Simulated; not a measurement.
A run. Input:

Input:
```yaml
crystal:
  lattice:
    - [-1.5653718026, 1.5653718026, 1.5653718026]
    - [1.5653718026, -1.5653718026, 1.5653718026]
    - [1.5653718026, 1.5653718026, -1.5653718026]
  atoms:
    - { symbol: Mo, position: [0.0, 0.0, 0.0] }
kpoints:
  mp_grid: { grid: [18, 18, 18] }
basis: { xc_grid: 2 }
hamiltonian:
  xc: pbesol
  pseudopotentials: { kind: paw }
scf:
  occupations: { method: gaussian, width: 0.1 }
relax:
  f_tol: 0.002
  max_steps: 60
  cell: { stress_tol: 0.015 }
output: { eigenvalues: true }
```

Output (shortened):

```
Pseudopotential: Mo, paw, valence charge 14
Functional definition: PBEsol
Crystal: 1 atoms, lattice volume = 15.343 Å³
Basis set: ecut = 420 eV, 321 PW (Γ), exchange–correlation on 40×40×40 points (8 copies of the dense FFT grid, shifted against one another)
Bands: 11, of which v1, the nominal top of the filled ones, is band 7 counted from 1 (6 counted from 0)
Symmetry: 48 space group operations
Space group: Im-3m (ITA 229), of the structure as read, at distance tolerance 2.5e-5 Å
k-points: 195 of 5832
SCF iter   1: F=—  HF=-4897.471230 eV  |F-HF|=—  |Δ(HF+E_count)|=         —  Δρ=6.09e-3  dr2=3.89e-3  ethr=1.77e-3  ⟨swp⟩=5.0  Hψ=12569  notcnv=0
preconditioner: auto → none
SCF iter   2: F=—  HF=-4897.469865 eV  |F-HF|=—  |Δ(HF+E_count)|=   1.37e-3  Δρ=2.27e-3  dr2=2.12e-4  ethr=2.78e-5  ⟨swp⟩=2.3  Hψ=4670  notcnv=0
SCF iter   3: F=—  HF=-4897.469843 eV  |F-HF|=—  |Δ(HF+E_count)|=   2.15e-5  Δρ=8.97e-4  dr2=3.16e-5  ethr=1.52e-6  ⟨swp⟩=1.0  Hψ=2125  notcnv=0
SCF iter   4: F=—  HF=-4897.469842 eV  |F-HF|=—  |Δ(HF+E_count)|=   8.12e-7  Δρ=4.31e-5  dr2=8.95e-8  ethr=2.26e-7  ⟨swp⟩=1.2  Hψ=2372  notcnv=0
iter 5 did not close the SCF: its close was put off for the readings that it lacked (scf_convergence_deferred on its scf_iter line)
SCF iter   5: F=-4897.469842 eV  HF=-4897.469842 eV  |F-HF|=1.59e-9  |Δ(HF+E_count)|=   6.56e-8  Δρ=4.90e-6  dr2=2.69e-9  ethr=6.39e-10  ⟨swp⟩=2.2  Hψ=3099  notcnv=0
SCF iter   6: F=-4897.469842 eV  HF=-4897.469842 eV  |F-HF|=8.19e-12  |Δ(HF+E_count)|=  6.05e-10  Δρ=8.78e-7  dr2=4.71e-11  ethr=1.92e-11  ⟨swp⟩=2.1  Hψ=6675  notcnv=0
SCF 1 converged in 6 iterations: F = -4897.469842 eV  dr2 = 4.71e-11
relax step   1: F+E_penalty+E_count = -4897.46984229 eV  Δ(F+E_penalty+E_count) = +0.000e0 eV  max|allowed force component| = 0.000e0 eV/Å  Δτ_max = 0.0000 Å  P = -0.382 GPa  Ω = 15.343 Å³  (6 SCF iters, dr2 threshold 1.00e-7 eV, accepted)
Crystal: 1 atoms, lattice volume = 15.283 Å³
iter 1 solved again at ethr=2.84e-8 eV; its pass at ethr=3.10e-3 eV (dr2=3.97e-6 eV) is discarded
SCF iter   1: F=—  HF=-4897.469788 eV  |F-HF|=—  |Δ(HF+E_count)|=         —  Δρ=2.36e-4  dr2=3.01e-6  ethr=2.84e-8  ⟨swp⟩=2.0  Hψ=14742  notcnv=0
preconditioner: auto → none
SCF iter   2: F=—  HF=-4897.469789 eV  |F-HF|=—  |Δ(HF+E_count)|=   9.79e-7  Δρ=1.18e-4  dr2=6.74e-7  ethr=2.15e-8  ⟨swp⟩=1.0  Hψ=2145  notcnv=0
SCF iter   3: F=-4897.469789 eV  HF=-4897.469789 eV  |F-HF|=3.03e-8  |Δ(HF+E_count)|=   4.10e-7  Δρ=1.59e-5  dr2=3.59e-8  ethr=7.14e-10  ⟨swp⟩=2.7  Hψ=7626  notcnv=0
SCF 2 converged in 3 iterations: F = -4897.469789 eV  dr2 = 3.59e-8
relax step   2: F+E_penalty+E_count = -4897.46978900 eV  Δ(F+E_penalty+E_count) = +5.330e-5 eV  max|allowed force component| = 0.000e0 eV/Å  Δτ_max = 0.0000 Å  P = +0.729 GPa  Ω = 15.283 Å³  energy of the carried Pulay correction = +1.068e-5 eV  (3 SCF iters, …
Crystal: 1 atoms, lattice volume = 15.322 Å³
iter 1 solved again at ethr=1.26e-8 eV; its pass at ethr=3.10e-3 eV (dr2=1.76e-6 eV) is discarded
SCF iter   1: F=—  HF=-4897.469870 eV  |F-HF|=—  |Δ(HF+E_count)|=         —  Δρ=1.55e-4  dr2=1.24e-6  ethr=1.26e-8  ⟨swp⟩=2.0  Hψ=14739  notcnv=0
preconditioner: auto → none
SCF iter   2: F=—  HF=-4897.469871 eV  |F-HF|=—  |Δ(HF+E_count)|=   3.83e-7  Δρ=7.56e-5  dr2=2.83e-7  ethr=8.86e-9  ⟨swp⟩=1.0  Hψ=2145  notcnv=0
SCF iter   3: F=—  HF=-4897.469871 eV  |F-HF|=—  |Δ(HF+E_count)|=   1.57e-7  Δρ=2.99e-6  dr2=4.45e-10  ethr=2.02e-9  ⟨swp⟩=1.0  Hψ=2145  notcnv=0
SCF iter   4: F=—  HF=-4897.469871 eV  |F-HF|=—  |Δ(HF+E_count)|=  2.84e-10  Δρ=1.44e-6  dr2=2.82e-10  ethr=3.18e-12  ⟨swp⟩=2.0  Hψ=3520  notcnv=0
SCF iter   5: F=—  HF=-4897.469871 eV  |F-HF|=—  |Δ(HF+E_count)|=  1.13e-10  Δρ=2.15e-7  dr2=3.92e-12  ethr=2.01e-12  ⟨swp⟩=2.4  Hψ=3263  notcnv=0
SCF iter   6: F=-4897.469871 eV  HF=-4897.469871 eV  |F-HF|=2.73e-12  |Δ(HF+E_count)|=  9.09e-13  Δρ=2.54e-8  dr2=3.23e-14  ethr=1.00e-12  ⟨swp⟩=4.7  Hψ=7095  notcnv=0
SCF 3 converged in 6 iterations: F = -4897.469871 eV  dr2 = 3.23e-14
relax step   3: F+E_penalty+E_count = -4897.46987091 eV  Δ(F+E_penalty+E_count) = -2.861e-5 eV  max|allowed force component| = 0.000e0 eV/Å  Δτ_max = 0.0000 Å  P = -0.002 GPa  Ω = 15.322 Å³  energy of the carried Pulay correction = +3.677e-6 eV  (6 SCF iters, accepted)
Crystal: 1 atoms, lattice volume = 15.322 Å³
iter 1 solved again at ethr=2.64e-8 eV; its pass at ethr=3.10e-3 eV (dr2=3.70e-6 eV) is discarded
SCF iter   1: F=—  HF=-4897.469869 eV  |F-HF|=—  |Δ(HF+E_count)|=         —  Δρ=1.37e-6  dr2=3.23e-11  ethr=2.64e-8  ⟨swp⟩=3.2  Hψ=18861  notcnv=0
preconditioner: auto → none
SCF iter   2: F=—  HF=-4897.469868 eV  |F-HF|=—  |Δ(HF+E_count)|=   6.64e-7  Δρ=8.72e-7  dr2=1.73e-11  ethr=2.31e-13 (applied; sched 1.00e-12)  ⟨swp⟩=3.0  Hψ=4449  notcnv=0
SCF iter   3: F=—  HF=-4897.469868 eV  |F-HF|=—  |Δ(HF+E_count)|=  3.64e-12  Δρ=2.51e-7  dr2=5.60e-12  ethr=1.23e-13 (applied; sched 1.00e-12)  ⟨swp⟩=2.0  Hψ=3511  notcnv=0
SCF iter   4: F=-4897.469868 eV  HF=-4897.469868 eV  |F-HF|=9.09e-13  |Δ(HF+E_count)|=  2.73e-12  Δρ=1.27e-7  dr2=7.14e-13  ethr=1.00e-12  ⟨swp⟩=2.9  Hψ=8688  notcnv=0
SCF 4 converged in 4 iterations: F = -4897.469868 eV  dr2 = 7.14e-13
relax step   4: F+E_penalty+E_count = -4897.46986840 eV  Δ(F+E_penalty+E_count) = +2.507e-6 eV  max|allowed force component| = 0.000e0 eV/Å  Δτ_max = 0.0000 Å  P = -0.002 GPa  Ω = 15.322 Å³  stress off target by 2.41e-3 GPa  SCF on the basis re-selected at …
basis re-selected at this cell: Δ(F+E_penalty+E_count) = +2.507e-6 eV, ΔP = +0.000 GPa vs the last step
SCF converged after 4 iterations
Stability not checked: this state was not tested for a lower state beside it, because too few of the mixer's solves of this state at the end of the SCF gave a …
Free energy (F): -4897.469868 eV
Harris-Foulkes:  -4897.469868 eV  (|F-HF|=9.09e-13)
Internal energy: -4897.467531 eV  (E = F + TS)
E sigma→0 (E₀):  -4897.468700 eV
Entropy (-TS):   -0.002337 eV (-2.337 meV/atom)
Fermi energy:    21.485412 eV
--- Per-component energies (eV) ---
  E_band       = -49.684238
  E_kinetic    = 441.627960
  E_local      = -770.611958  (includes V_loc(G=0)·N_el)
  E_nonlocal   = 144.563901
  E_hartree    = 254.407333
  E_xc         = -182.721522
  E_vxc        = -228.892911  (∫ρ·V_xc dr)
  E_paw        = -3143.837850  (= ΣΔE_a)
  E_vpaw       = -145.185950  (= ΣTr[D̂ρ^β])
  E_aug_tail   = 0.000041  (compensation charges beyond the density's cutoff)
  E_ewald      = -1641.104735
  E_core_change = 0.209299  (= ΣΔE_core)
  E_smearing   = -0.002337  (= −TS)
  E_closure    =  0.000000  (closes the sum)
  Σ components = -4897.469868   (vs F -4897.469868, Δ=0.00e0)
  [band-id]    e_kinetic+e_local+e_nonlocal+2·e_hartree+e_vxc+e_vpaw+e_augmentation_tail = -49.684252   (vs E_band -49.684238, Δ=-1.39e-5)
--- Forces (eV/Å), atoms counted from 1 ---
  atom   1  Mo     0.00000000     0.00000000     0.00000000
  max |Σ_I F_I| component: 0.0 eV/Å
--- Stress (GPa, compression-positive) ---
       -0.002410       0.000000       0.000000
        0.000000      -0.002410       0.000000
        0.000000       0.000000      -0.002410
  P = ⅓ Tr σ = -0.0024 GPa (-0.024 kbar)
--- Band table (eV; the first three rows and the last of 195) ---
  k-point 0: bands = ["-39.7360", "-12.9679", "-12.9679", "-12.9679", "14.1274", "20.0601", "20.0601", "20.0601", "23.1456", "23.1456", "36.1567"]
  k-point 1: bands = ["-39.7275", "-13.0166", "-12.9828", "-12.9683", "14.2679", "19.9798", "20.0473", "20.1925", "23.0247", "23.1475", "36.2637"]
  k-point 2: bands = ["-39.7029", "-13.1556", "-13.0256", "-12.9694", "14.6682", "19.7570", "19.9907", "20.5842", "22.7600", "23.1586", "36.5235"]
  k-point 194: bands = ["-39.2455", "-13.9989", "-13.9989", "-13.9989", "15.8464", "15.8464", "25.5851", "25.5851", "25.5851", "30.6275", "30.6275"]
--- Relaxed structure (3 steps of the walk, 2 accepted, 1 SCFs on fresh bases) ---
  F+E_penalty+E_count = -4897.46986840 eV   max|allowed force component| = 0.000e0 eV/Å   (the final SCF, on the basis selected at the relaxed cell)
  cell:  # Å, volume = 15.3223 Å³
    - [-1.564665464499326, 1.564665464499326, 1.564665464499326]
    - [1.564665464499326, -1.564665464499326, 1.564665464499326]
    - [1.564665464499326, 1.564665464499326, -1.564665464499326]
  atoms:
    - { symbol: Mo, position: [0.0, 0.0, 0.0] }
```

Cost: roughly 13 core-seconds on shared cores.

The cell was relaxed with PBEsol under the symmetry of its start. The run is not spin-polarised. Spin–orbit coupling is left out wherever it is not named.

Potentials: the later of the program's two PAW sets.

The program is a plane-wave DFT code.
